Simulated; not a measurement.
TePb: how the result moves with the method

Structure: TePb in a typed cell, space group Fm-3m, 2 atoms, 33.36 Å³ an atom.

```
CELL_PARAMETERS angstrom
0.00000 3.21920 3.21920
3.21920 0.00000 3.21920
3.21920 3.21920 0.00000
ATOMIC_POSITIONS crystal
Pb 0.00000 0.00000 0.00000
Te 0.50000 0.50000 0.50000
```

Calculated by all-electron LAPW (development build of 0.2): PBE, scalar-relativistic, point nuclei, basis target 0.25 meV an atom. Sampling: 6×6×6 Γ-centred k-points, Fermi–Dirac smearing of 0.1 eV. No spin polarisation. The k mesh is on the coarse side. Atoms are numbered as listed.

(1) What stress does this run give?

(2) The same cell and mesh with Dirac core shells (Pb 2p 3p 4p 3d 4d 4f; Te 2p 3p 3d) and a basis target of 0.025 meV: how does the result move from the first run?

(3) Against the first run, what changes with spin–orbit coupling (the cores then go by Dirac's equation) and a basis target of 0.025 meV?

Answers

(1) 
All forces vanish by symmetry or stay under 0.004 eV/Å.

Pressure 2.69 GPa; stress xx yy zz yz xz xy (GPa, compression positive): 2.69 2.69 2.69 0.00 0.00 0.00.

(2) The pressure goes from 2.69 to 2.71 GPa (+0.020).

(3) The pressure goes from 2.69 to 2.41 GPa (-0.28).

Wall time of the runs with 2 atoms in the input: PBE single point (2 runs), 8 to 14 s each; PBE single point with spin-orbit coupling, 2.2 min. They ran on one thread (processor not recorded). Launch command: `dft run in.yaml --backend cpu --pin off --plain --threads 1 --events-out e.ndjson --runs-dir o`. Each time covers all that its run computed. The hosts were shared with other jobs.
